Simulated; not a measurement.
## Structures of LiNiH2: which is lowest?

Plane-wave DFT with scalar-relativistic PAW potentials, cutoff 420 eV, Γ-centred meshes chosen by cell and gap, Gaussian smearing with energies taken to zero width. Every cell was relaxed (cell and atoms) in a run of its own, within the symmetry of its start. Functional: PBE.

Relaxed structures (starts from databases or built by putting these elements on another compound's sites):
A. P6_3/mmc, 8 atoms in the computed cell, a = 2.736 Å, c = 9.740 Å; sites (symmetry × multiplicity) Li -6m2 × 2, Ni -3m. × 2, H 3m. × 4; start: built
B. Cmcm, 8 atoms in the computed cell, a = 3.044 Å, b = 9.124 Å, c = 4.845 Å; sites (symmetry × multiplicity) Li m2m × 4, Ni m2m × 4, H m.. × 8; start: built

Question: Rank them by energy. Could pressure change the order?

Answer:
```csv
structure,group,E − E(lowest) (meV/atom),V (Å³/atom),gap on mesh (eV)
B,Cmcm,0.0,8.41,0.00
A,P6_3/mmc,101,7.90,0.00
```

B is lowest, 101 meV/atom under A. A is denser by 0.51 Å³/atom, so pressure favours it: ΔE/ΔV, with ΔE in eV and 1 eV/Å³ = 160.2 GPa, gives about 31 GPa for equal enthalpy if both cells were rigid; at such pressures compression changes ΔV much, so this is a scale only. Other structures may lie lower than all of these, and vibrations aren't counted.

Spin polarisation was left out, and a magnetic state may lie lower.

Time and hardware: of two timed runs behind this (PBE cell relaxation; inputs of 8 atoms), the shorter took 55 s of wall time and the longer 3.1 min, on one thread of Arm Neoverse V1. Launch command: `dft run input.yaml --threads 1 --pin off --max-ram 2560MiB --backend cpu --events-out ev --progress --plain --runs-dir out`. The hosts were shared, so the times are rough. The program was a development build.
